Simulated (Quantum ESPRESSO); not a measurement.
Field gradients of LaOF from the PAW reconstruction of the field gradient on a scalar-relativistic PBE ground state (a modified build of Quantum ESPRESSO, JTH datasets), 30 Ha, k-mesh 6×6×4 through Γ:

```
CELL_PARAMETERS angstrom
      4.08959     0.00000     0.00000
      0.00000     4.08959     0.00000
      0.00000     0.00000     5.75578
ATOMIC_POSITIONS crystal
  La 0.50000 0.00000 0.71591
  La 0.00000 0.50000 0.28409
  O  0.00000 0.00000 0.50000
  O  0.50000 0.50000 0.50000
  F  0.50000 0.50000 0.00000
  F  0.00000 0.00000 0.00000
```
The cell was made here from a computed Materials Project entry: strained by -1 % along the unique axis and by +0.5 % across it, atoms relaxed (PBE without dispersion, pw.x of Quantum ESPRESSO, symmetry kept). The parent is LaOF in P4/nmm; whether this form has been observed was not checked. Stability against distortions was not tested. The run has no spin polarisation.

Vzz is the sum of three terms, each taken along its main axis: the smooth valence density, the ions (nucleus and frozen core) with the augmentation charges of all other spheres, and the all-electron minus smooth density in the atom's own sphere. The split hangs on the datasets.  Cores are frozen. Against all-electron runs on small test molecules, this scheme's |Vzz| missed by −6 to +4 % (−29 % in KF) on F. La had no test against all-electron runs. Spin–orbit coupling is left out, a limit on La.

```json
[
 {"site": "La (atoms 1, 2)", "smooth valence density": "0.018", "ions and other spheres": "-0.021", "own sphere": "(withheld)", "Vzz (a.u.)": "(withheld)"},
 {"site": "F (atoms 5, 6)", "smooth valence density": "-0.085", "ions and other spheres": "0.083", "own sphere": "(withheld)", "Vzz (a.u.)": "(withheld)"}
]
```

Problem. Fill in the missing entries.

Solution. 
- La (atoms 1, 2), own sphere: 0.517
- La (atoms 1, 2), Vzz (a.u.): 0.514
- F (atoms 5, 6), own sphere: -0.020
- F (atoms 5, 6), Vzz (a.u.): -0.022
